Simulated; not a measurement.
## InGa2O and its competing phases

Computed with DFT PBE, scalar-relativistic, plane waves, PAW. Settings: cutoff 420 eV, Γ-centred meshes spaced at most about 0.3 Å⁻¹, and about 0.25 Å⁻¹ or finer for metals (2π included), Gaussian smearing. No spin polarisation.

The zero of energy is the elements' standard structures at the same level (O₂ as a molecule); no fitted shifts are applied.

Temperature and zero-point effects are left out. In InGa2O P4/mmm an odd number of electrons in the primitive cell allows no gap without spin; a larger cell or a magnetic state could open one.

The competitors are the elements and 11 reference phases of this chemical system (from databases or known types, among them Ga2O, Ga2O3, GaO, In2O, In2O3, In3Ga, InGa, InGa3), relaxed at the same level; other known phases may be missing.

The candidate was reached from: random cell.

```cif
data_structure
_symmetry_space_group_name_H-M 'P4/mmm'
_symmetry_Int_Tables_number 123
_cell_length_a 3.1111
_cell_length_b 3.1111
_cell_length_c 9.5076
_cell_angle_alpha 90.000
_cell_angle_beta 90.000
_cell_angle_gamma 90.000
_cell_volume 92.02
loop_
_atom_site_label
_atom_site_type_symbol
_atom_site_symmetry_multiplicity
_atom_site_Wyckoff_symbol
_atom_site_fract_x
_atom_site_fract_y
_atom_site_fract_z
_atom_site_occupancy
In1 In 1 b 0.00000 0.00000 0.50000 1
Ga1 Ga 2 g 0.00000 0.00000 0.81217 1
O1 O 1 a 0.00000 0.00000 0.00000 1
```

The lowest competing mixture at this composition:

```csv
phase,space group,source,share of atoms,ΔE_f (eV/atom)
In,-,element,0.2500,-0.0017
Ga,-,element,0.3333,-0.0013
Ga2O3,C2/m (No. 12),Materials Project,0.4167,-1.823
```

The lowest database cells of In (-0.0017) and Ga (-0.0013) lie slightly below the reference, hence the non-zero entries.

Question: What are the hull's energy here, the candidate's formation energy and its margin?

Answer: The hull lies at -0.761 eV/atom, the weighted sum of the last column. The candidate has -0.331 eV/atom, which is 0.43 eV/atom above it. The candidate matches no cell in the subsets of the Crystallography Open Database and the Materials Project at hand. The margin is far too high for a likely synthesis.
